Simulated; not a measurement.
**YbNi3 in the AuCu3-type structure**

Computed with an electronic-structure code (plane waves, PAW, 420 eV cutoff): PBE+U (U_eff = 6 eV on Yb 4f), scalar-relativistic, collinear spin, Γ-centred 8×8×8 mesh, 0.05 eV Gaussian smearing; PAW files: the program's generated set soft_2.

```xyz
4
Lattice="3.8661 0.0000 0.0000 0.0000 3.8661 0.0000 0.0000 0.0000 3.8661" Properties=species:S:1:pos:R:3 pbc="T T T"
Yb    0.0000    0.0000    0.0000
Ni    0.0000    1.9330    1.9330
Ni    1.9330    1.9330    0.0000
Ni    1.9330    0.0000    1.9330
```

The start was a prototype's sites filled with these elements, not a measured cell.

Magnetic state: ferromagnetic, site spin moments Ni 0.39 μB.

The cell above was scaled in volume, its shape and atoms being fixed by the lattice's symmetry. Energies are counted from the cell above.

Cell and atoms are those of this level's equilibrium.

| V (Å³/atom) | ΔE (meV/atom) | P (GPa) | largest moment (μB) |
| --- | --- | --- | --- |
| 13.65 | 15.7 | 6.7 | 0.39 |
| 13.87 | 8.1 | 4.7 | 0.39 |
| 14.16 | 1.9 | 2.2 | 0.39 |
| 14.45 | 0.0 | 0.0 | 0.40 |
| 14.73 | 1.8 | -2.0 | 0.40 |
| 15.02 | 7.0 | -3.7 | 0.40 |
| 15.46 | 20.2 | -6.0 | 0.41 |
| 15.89 | 38.9 | -7.8 | 0.42 |

What do the points give for the equilibrium volume, the bulk modulus and its pressure derivative (third-order Birch–Murnaghan)?

V0 = 14.44 Å³/atom, B0 = 104 GPa, B0′ = 4.9.

B0·V0 = 103.7 GPa × 14.44 Å³ = 9.35 eV/atom sets the scale: near the minimum ΔE ≈ ½ B0 V0 x², with x = V/V0 − 1, and a pressure of 1.0 GPa squeezes the volume by about 1 %. At the ends of the curve: x = −5.5 % predicts 14.1 meV/atom and the run gives 15.7; x = +10.0 % predicts 46.9 meV/atom and the run gives 38.9. The curve is steeper than the parabola on the compressed side and flatter on the expanded side: the bulk modulus rises with pressure.

With a Hubbard U or exact exchange the result depends on the state in which the open shell ends, and a lower one can't be excluded. No spin–orbit coupling, a notable omission for heavy elements. Site moments are of spin, integrated over atomic spheres. Outside insulating oxides and halides a U of this size tends to overlocalise the f electrons and swell the cell by several per cent or more; the magnetism that it makes in a metal isn't a prediction either. The moments were started parallel, and the real magnetic order may be another.

Time and hardware: 8 of the runs behind this (inputs of 4 atoms) needed 15 to 42 s of wall time each (median 17 s), on 2 threads of Arm Neoverse V1. Launch command: `dft run input.yaml --threads 2 --pin off --max-ram 2662MiB --backend cpu --events-out ev --progress --plain --runs-dir out`. The hosts were shared, so the times are rough. The program was a development build.
